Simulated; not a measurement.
This cell was written in a non-standard basis with a shifted origin.

```cif
data_N12Rh12Sr12
_chemical_formula_sum 'N12 Rh12 Sr12'
_space_group_name_H-M_alt 'P 1'
_space_group_IT_number 1
_cell_length_a 14.88291
_cell_length_b 5.37473
_cell_length_c 9.23513
_cell_angle_alpha 90.000
_cell_angle_beta 90.000
_cell_angle_gamma 68.830
loop_
_space_group_symop_operation_xyz
  'x, y, z'
loop_
_atom_site_label
_atom_site_type_symbol
_atom_site_fract_x
_atom_site_fract_y
_atom_site_fract_z
_atom_site_occupancy
N1 N 0.17127 0.08662 0.06489 1
N2 N 0.01932 0.73857 0.39057 1
N3 N 0.84530 0.38968 0.22180 1
N4 N 0.67127 0.08662 0.39057 1
N5 N 0.51932 0.75036 0.56489 1
N6 N 0.01932 0.75036 0.89057 1
N7 N 0.17127 0.09841 0.56489 1
N8 N 0.67127 0.09841 0.89057 1
N9 N 0.84530 0.44730 0.72180 1
N10 N 0.51932 0.73857 0.06489 1
N11 N 0.34530 0.38968 0.23366 1
N12 N 0.34530 0.44730 0.73366 1
Rh1 Rh 0.59530 0.41849 0.97773 1
Rh2 Rh 0.75256 0.24331 0.30410 1
Rh3 Rh 0.43804 0.05783 0.15136 1
Rh4 Rh 0.25256 0.24331 0.15136 1
Rh5 Rh 0.43804 0.59367 0.65136 1
Rh6 Rh 0.75256 0.77915 0.80410 1
Rh7 Rh 0.93804 0.59367 0.80410 1
Rh8 Rh 0.09530 0.91849 0.97773 1
Rh9 Rh 0.09530 0.41849 0.47773 1
Rh10 Rh 0.25256 0.77915 0.65136 1
Rh11 Rh 0.93804 0.05783 0.30410 1
Rh12 Rh 0.59530 0.91849 0.47773 1
Sr1 Sr 0.00581 0.02533 0.64035 1
Sr2 Sr 0.68478 0.81165 0.14035 1
Sr3 Sr 0.18478 0.34636 0.81511 1
Sr4 Sr 0.34530 0.16591 0.49343 1
Sr5 Sr 0.50581 0.49062 0.31511 1
Sr6 Sr 0.00581 0.49062 0.14035 1
Sr7 Sr 0.34530 0.67107 0.99343 1
Sr8 Sr 0.50581 0.02533 0.81511 1
Sr9 Sr 0.84530 0.67107 0.46203 1
Sr10 Sr 0.18478 0.81165 0.31511 1
Sr11 Sr 0.68478 0.34636 0.64035 1
Sr12 Sr 0.84530 0.16591 0.96203 1
```

Find the space group, the conventional cell and the occupied Wyckoff positions.

Orthorhombic, point group mmm, Pearson symbol oP36; the primitive cell holds 36 atoms. Sites, in one of the equivalent choices of origin:

Space group Pnma (No. 62); a = 9.235 Å, b = 13.879 Å, c = 5.375 Å, α = β = γ = 90.00°

```csv
atom,site,symmetry,x,y,z
Sr,4c,.m.,0.0157,0.2500,0.0026
Sr,8d,1,0.1626,0.5895,0.4826
Rh,8d,1,0.1736,0.1573,0.4821
Rh,4a,-1,0.0000,0.0000,0.0000
N,4c,.m.,0.2441,0.7500,0.2212
N,8d,1,0.0872,0.0760,0.2441
```

Relaxed structure: PBE, not spin-polarised, no dispersion term. The cell is a decorated prototype, which may or may not be a known phase. By spglib and pymatgen, symprec 0.01 Å.
